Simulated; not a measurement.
La$_{2}$O$_{3}$:
```cif
data_La2O3
_chemical_formula_sum 'La2 O3'
_space_group_name_H-M_alt 'P-3m1'
_space_group_IT_number 164
_space_group_name_Hall '-P 3 2"'
_cell_length_a 3.94040
_cell_length_b 3.94040
_cell_length_c 6.18755
_cell_angle_alpha 90.000
_cell_angle_beta 90.000
_cell_angle_gamma 120.000
loop_
_atom_site_label
_atom_site_type_symbol
_atom_site_symmetry_multiplicity
_atom_site_Wyckoff_symbol
_atom_site_fract_x
_atom_site_fract_y
_atom_site_fract_z
_atom_site_occupancy
La1 La 2 d 0.33333 0.66667 0.24737 1
O1 O 2 d 0.66667 0.33333 0.35470 1
O2 O 1 a 0.00000 0.00000 0.00000 1
```

Relaxed at zero pressure with PBE (plane waves, PAW).

Problem. The volume is raised by 9 % and shape and atoms relax at that volume. What pressure results, and how do the axes share the change?

Solution. -7.9 GPa; a 1.9 %, b 1.9 %, c 5.0 %; the energy rises by 40 meV/atom.

Problem. The gap sampled on the k-mesh is 3.86 eV before. And after?

Solution. 3.73 eV.

Problem. Give the new structure.

Solution. 
Space group P-3m1 (No. 164); a = b = 4.014 Å, c = 6.500 Å, α = β = 90.00°, γ = 120.00°

```tsv
atom	site	symmetry	x	y	z
La	2d	3m.	0.3333	0.6667	0.2531
O	2d	3m.	0.6667	0.3333	0.3569
O	1a	-3m.	0.0000	0.0000	0.0000
```

The phase is kept; no other phase was compared at this pressure.

The PBE relaxation kept the symmetry of its start; phonons of the zero-pressure structure on a q-mesh show no instability, and none were computed for the expanded one. Scalar-relativistic: spin–orbit coupling is off unless named, which matters more the heavier the elements.

Potentials: the later of the program's two PAW sets.
